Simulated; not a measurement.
Input:

SnGe:
```
CELL_PARAMETERS angstrom
      3.53233     0.00000     0.00000
      0.00000     3.53233     0.00000
      0.00000     0.00000     3.53233
ATOMIC_POSITIONS crystal
  Sn 0.00000 0.00000 0.00000
  Ge 0.50000 0.50000 0.50000
```

This is the PBEsol-relaxed structure.

Q: All from the unnamed program at the PBEsol level (PAW), unless another level is named. Give the electronic character.

A: metallic (no gap).

Q: What about the formation energy from the elements (no fitted shifts)?

A: 0.17 eV/atom.

Q: Predict the density of states at the Fermi level.

A: 0.54 states/eV per atom (mean over ±0.08 eV).

Q: What about the gap with spin–orbit coupling?

A: none (metallic).

Space group Pm-3m (CsCl type). The cell is a constructed one: a structure type filled with these elements; neither database checked (COD, Materials Project) lists it. Its standing as an ambient phase is unchecked. The PBEsol relaxation kept the symmetry of its start. At this level the phase is mechanically unstable. The references are the lowest solids computed at this level, not always the standard phases. Spin–orbit coupling is left out wherever it is not named.

Potentials: the earlier of the program's two PAW sets. The files were generated under PBE; for other functionals the program regenerates the frozen cores, and for LDA and PBEsol the local potential too.
